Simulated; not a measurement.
A starting guess for TaAs:

```
CELL_PARAMETERS angstrom
      3.18223     0.00000     0.00000
      0.00000     3.18223     0.00000
      0.00000     0.00000     3.18223
ATOMIC_POSITIONS crystal
  Ta 0.00000 0.00000 0.00000
  As 0.50000 0.50000 0.50000
```

Task: What pressure does plane-wave PAW r²SCAN find here?

Result: 2.9 GPa.

Task: Cell and atoms are relaxed under the start's symmetry. What changes?

Result: The volume grows by 1.5 % and the energy changes by -2 meV/atom; space group Pm-3m. Structure at the end of this first relaxation, on a coarse k-mesh:
```
CELL_PARAMETERS angstrom
      3.19799     0.00000     0.00000
      0.00000     3.19799     0.00000
      0.00000     0.00000     3.19799
ATOMIC_POSITIONS crystal
  Ta 0.00000 0.00000 0.00000
  As 0.50000 0.50000 0.50000
```

A made-up cell: these elements were put on the sites of a structure type; neither database checked (COD, Materials Project) lists it. It is not the phase usual at ambient conditions (space group No. 109). The cell was relaxed with r²SCAN under the symmetry of its start; whether a distortion lowers the energy is not shown. The run is not spin-polarised. Scalar-relativistic: spin–orbit coupling is off unless named, which matters more the heavier the elements.

Potentials: the later of the program's two PAW sets.
